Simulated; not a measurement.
Two-dimensional PdF2, first-principles data

PdF2:
```
CELL_PARAMETERS angstrom
      3.95139     0.00000     0.00000
      0.00000     3.95139     0.00000
      0.00000     0.00000    26.00000
ATOMIC_POSITIONS crystal
  Pd 0.00000 0.00000 0.50000
  F  0.50000 0.00000 0.50000
  F  0.00000 0.50000 0.50000
```
The run is spin-polarised; the small moment sits mainly on Pd and points up.
The layer is periodic in x and y and isolated along z.

Method: plane-wave PAW r²SCAN+D4. Lattice and atoms are relaxed at this level; other levels are named.

### Structure

- In-plane lattice: a = 3.951 Å
- Distance between the outermost nuclei: 0.00 Å

### Electronic structure

- Electronic character = metallic
- Work function = 6.45 eV

### Magnetism

- Magnetic order = ferromagnetic
- Net moment = 0.05 μB per atom

### Charges

- Bader charges: Pd +1.23, F -0.61 e

Space group P4/mmm (flat square MX2-type). The layer was typed in or built on a layer type; whether it exists free-standing was not checked. It is flat by the symmetry kept. Symmetry was held in the r²SCAN+D4 relaxation; whether a distortion lowers the energy is not shown. Magnetic state: ferromagnetic, the only order run, not a proven ground state. The cell computed holds one magnetic atom, so no antiferromagnetic order was within reach. Other orbital occupations within this spin state were not tried. No Hubbard U is applied.

Potentials: the later of the program's two PAW sets.
